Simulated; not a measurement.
Starting cell, hypothetical HfO2 (CdI2 type):

```
HfO2
1.0
    6.50406     0.00000     0.00000
   -1.62602     2.81634     0.00000
    0.00000     0.00000     5.64833
Hf O
2 4
Direct
  0.00000   0.00000   0.00000
  0.50000   0.00000   0.00000
  0.16667   0.66667   0.17172
  0.66667   0.66667   0.17172
  0.33333   0.33333   0.82828
  0.83333   0.33333   0.82828
```

The atoms are displaced by Q × the pattern below (from a DFPT mode at M = (0.5, 0.0, 0.0), largest move 1; Q in Å), at fixed cell. (q is in reciprocal vectors of the primitive cell; the cell shown is doubled to hold the pattern.)

| atom | x | y | z |
|---|---|---|---|
| Hf1 | -0.046 | -0.026 | -0.011 |
| Hf2 | 0.046 | 0.026 | 0.011 |
| O3 | -0.456 | -0.263 | 0.850 |
| O4 | 0.456 | 0.263 | -0.850 |
| O5 | 0.456 | 0.263 | -0.850 |
| O6 | -0.456 | -0.263 | 0.850 |

These are PBE (plane waves to 420 eV, PAW, scalar-relativistic) values and carry that method's errors. k mesh 6×12×6 (Γ-centred), Fermi-Dirac smearing 0.05 eV. The energy includes the smearing's −TS. HfO2 is run without spin polarisation. HfO2 was placed on the CdI2 prototype; in this space group it isn't among the measured cells at hand, so it is a hypothetical phase, unless it forms under other conditions; the measured cells at hand have space group No. 14 (monoclinic, the stable phase at ambient conditions) or 225 (cubic, which pure HfO2 takes at high temperature). HfO2 was relaxed with its symmetry unable to fall. Spin-orbit coupling is left out, though Hf is heavy. ΔE is measured from the undisplaced structure.

```csv
Q (Å),ΔE (meV/cell)
-0.1000,290.3
-0.0833,withheld
-0.0667,128.5
-0.0500,72.2
-0.0333,32.1
-0.0167,8.0
0.0000,0.0
0.0167,8.0
0.0333,32.1
0.0500,72.2
0.0667,128.5
0.0833,withheld
0.1000,290.3
```

Fit an even polynomial form (powers 2, 4) to the given rows and predict ΔE at Q = -0.0833.

Least squares on the 11 given rows: ΔE = (28800)·Q² + (22570)·Q⁴, in meV/cell with Q in Å; root-mean-square residual 0.07 meV/cell. At -0.0833 the fit gives 200.9 meV/cell; the calculation gives 201.2 meV/cell, a difference of -0.3 (-0.1 %). That is no more than the rounding of Q in the table brings, so it doesn't show a failure of the polynomial form; the quartic coefficient is loose for the same reason. The quadratic term alone would give 199.8 meV/cell.

(For displaced atoms, the force is minus the slope of the energy, and its curvature is a force constant, which sets phonon frequencies.)
